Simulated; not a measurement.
Run, Be₂Ag

input.yaml

```yaml
crystal:
  lattice:
    - [-0.02225093, 3.17588301, 3.21218791]
    - [3.18164666, -0.03833029, 3.22826727]
    - [3.24774089, 3.25805762, -0.10442554]
  atoms:
    - { symbol: Ag, position: [0.01282, 0.9986, 0.997516] }
    - { symbol: Ag, position: [0.256966, 0.23857, 0.246355] }
    - { symbol: Be, position: [0.621768, 0.633442, 0.6187] }
    - { symbol: Be, position: [0.133886, 0.621807, 0.614696] }
    - { symbol: Be, position: [0.626465, 0.622307, 0.125816] }
    - { symbol: Be, position: [0.631551, 0.122279, 0.615299] }
kpoints:
  mp_grid: { grid: [5, 5, 5], shift: [0.0, 0.5, 0.0] }
magnetization:
  spin_polarized: false
scf:
  occupations: { method: fermi_dirac, width: 0.012 }
  lower_state_search: "off"
  max_iter: 200
hamiltonian:
  pseudopotentials: { kind: paw }
  xc: r2scan
basis:
  ecutwfc: 500
  fft_grid_basis: typed
output:
  forces: true
  stress: true
  eigenvalues: true
  populations: true
  elf: true
  write_potential: true
  volumetric_format: npy
  dos:
    e_range: [-12, 8]
    de: 0.05
    projected: { site_lists: { Ag: [Ag], Be: [Be] } }
checkpoint:
  read: saved_state
```

The saved state is an earlier solution for the same cell, perhaps on another mesh. 

Excerpt of what it printed:

```
Pseudopotentials: kind: paw
Pseudopotential: Ag, paw, valence charge 19, recommended cutoff 500 eV (meta_gga), Ag.paw
Pseudopotential: Be, paw, valence charge 2, recommended cutoff 500 eV (meta_gga), Be.paw
Functional definition: r2SCAN
  exchange = r2scan_x(k0 = k0, k1 = k1, a1 = a1)
  correlation = r2scan_c
Crystal: 6 atoms, lattice volume = 68.284 Å³
Basis set: ecut = 500 eV, 1739 PW (Γ), exchange–correlation on 144×144×144 points (64 copies of the dense FFT grid, shifted against one another)
Bands: 29, of which v1, the nominal top of the filled ones, is band 23 counted from 1 (22 counted from 0)
Symmetry: 1 space group operations
Space group: P1 (ITA 1), of the structure as read, at distance tolerance 4.1e-5 Å
k-points: 63 of 125 (time reversal used)
Initial density: read from a saved state, or passed on in memory by an earlier SCF of this step, an earlier step, the calling program or the single point that the run made first
Functional: x = r2scan, c = r2scan; τ floored in thin density (d = 2e-4 eV/Å³)
Free energy (F): -15580.9341 eV
Harris-Foulkes:  -15580.9341 eV  (|F-HF|=3.45e-8)
Internal energy: -15580.9340 eV  (E = F + TS)
E sigma→0 (E₀):  -15580.9340 eV
Entropy (-TS):   -0.0001 eV (-0.023 meV/atom)
Fermi energy:    12.5471 eV
--- Per-component energies (eV) ---
  E_band       = -658.6537
  E_kinetic    = 1127.8182
  E_local      = -6224.6456  (includes V_loc(G=0)·N_el)
  E_nonlocal   = 173.8869
  E_hartree    = 2843.7368
  E_xc         = -431.4480
  E_vxc        = -615.0202  (∫ρ·V_xc dr)
  E_paw        = -8082.6357  (= ΣΔE_a)
  E_vpaw       = -850.4018  (= ΣTr[D̂ρ^β])
  E_aug_tail   = 0.0001  (compensation charges beyond the density's cutoff)
  E_vtau       = 42.2345  (kinetic-family band-sum trace: ∫τ·v_τ [+ j·A + Jᵃ·Aᵃ] dr)
  E_ewald      = -4986.5800
  E_core_change = -1.0667  (= ΣΔE_core)
  E_smearing   = -0.0001  (= −TS)
--- Forces (eV/Å), atoms counted from 1 ---
  atom   1  Ag    -0.2984    -0.3577    -0.2578
  atom   2  Ag     0.3780     0.1474     0.2555
  atom   3  Be    -0.1699     0.1938    -0.0771
  atom   4  Be     0.1445    -0.0194    -0.1536
  atom   5  Be    -0.1949    -0.0537     0.1584
  atom   6  Be     0.1407     0.0897     0.0746
--- Stress (GPa, compression-positive) ---
       -4.6292      -1.3083       3.4198
       -1.3083      -5.2562       3.2501
        3.4198       3.2501      -6.8061
  P = ⅓ Tr σ = -5.5638 GPa (-55.638 kbar)
--- Löwdin populations: 6 sites ---
  site symbol       q [e]
     0     Ag     19.0167
     1     Ag     19.0171
     2     Be      1.2045
     3     Be      1.1957
     4     Be      1.1699
     5     Be      1.1848
  spilling = 0.0698 (of n_electrons = 46.0000)
```

Origin: a known structure type with other elements, at an estimated volume, so it need not be a known compound. Caveats: the k mesh is coarse if the cell is a metal.

Cost: the run behind this (6 atoms in its input) took 17 s on one thread (processor not recorded). The program was a development build.
